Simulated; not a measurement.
Relaxed SiS₂ (SiS2 type, space group Ibam):

```yaml
crystal:
  lattice:
    - [-3.18287, 5.56346, 2.79635]
    - [3.18287, -5.56346, 2.79635]
    - [3.18287, 5.56346, -2.79635]
  atoms:
    - { symbol: S, position: [0.89640, 0.81848, 0.71488] }
    - { symbol: S, position: [0.39640, 0.68152, 0.07792] }
    - { symbol: S, position: [0.60360, 0.31848, 0.92208] }
    - { symbol: S, position: [0.10360, 0.18152, 0.28512] }
    - { symbol: Si, position: [0.75000, 0.75000, 0.00000] }
    - { symbol: Si, position: [0.25000, 0.25000, 0.00000] }
```

A phonon eigenvector at Γ is frozen into this cell: atom i moves by Q times the vector below, so Q is the largest atomic displacement, in Å. The cell is held.

```
atom      x      y       z
----  -----  -----  ------
S1    0.000  0.000  -1.000
S2    0.000  0.000   1.000
S3    0.000  0.000   1.000
S4    0.000  0.000  -1.000
```

Atoms not listed stay in place.

Level of theory: PBE (plane waves to 420 eV, PAW, scalar-relativistic). k mesh 8×8×8 (Γ-centred), Fermi-Dirac smearing 0.05 eV. E stands for the smeared free energy. SiS2 was relaxed with its symmetry unable to fall. This is the ordinary chain structure of SiS2, but its volume is much too large: PBE without a dispersion correction barely binds the chains to each other. The zero of ΔE is the undisplaced structure.

```json
[
 {"Q (Å)": "-0.100", "ΔE (meV/cell)": "294.4"},
 {"Q (Å)": "-0.067", "ΔE (meV/cell)": "130.8"},
 {"Q (Å)": "-0.033", "ΔE (meV/cell)": "32.7"},
 {"Q (Å)": "0.000", "ΔE (meV/cell)": "0.0"},
 {"Q (Å)": "0.033", "ΔE (meV/cell)": "32.7"},
 {"Q (Å)": "0.067", "ΔE (meV/cell)": "130.8"},
 {"Q (Å)": "0.100", "ΔE (meV/cell)": "294.4"}
]
```

Which DFPT wavenumber at Γ belongs to this mode?
A) 23 cm⁻¹
B) 353 cm⁻¹
C) 570 cm⁻¹
D) 415 cm⁻¹

B, 353 cm⁻¹. The curvature of the scan gives 353 cm⁻¹

(For displaced atoms, the force is minus the slope of the energy, and its curvature is a force constant, which sets phonon frequencies.)
